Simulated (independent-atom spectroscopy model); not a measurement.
Simulated: angle-resolved photoelectron peak ratio of a uniform film on a substrate, with effective attenuation lengths from TPP-2M inelastic mean free paths (nominal band gaps) corrected for elastic scattering by the single-scattering albedo, Dirac-Hartree-Slater cross sections, magic-angle geometry in the dipole approximation. Angles are from the surface normal. Film Cr (7.06 g/cm³) on Si (2.33 g/cm³), photon energy 1486.7 eV, peaks Cr 2p3/2 (film) and Si 2s (substrate).

Attenuation lengths: 1.28 nm for the film peak in the film, 1.78 nm for the substrate peak in the film and 2.75 nm in the substrate.

Problem. The model is R = R∞·[1 − exp(−d/(L_f cos θ))]/exp(−d/(L_s cos θ)), with L_f and L_s the lengths of the film and substrate peaks in the film, and R∞ = 6.044 the ratio of the two bulk signals. How thick is the film?

```csv
emission angle (°),film/substrate ratio
0,38.0
10,39.3
20,43.5
30,52.4
40,71.0
45,88.1
50,116
55,168
```

Solution. d = 3.4 nm. At normal emission 1 − exp(−d/L_f) = 0.930 and exp(−d/L_s) = 0.148, which gives R ≈ 38.0.
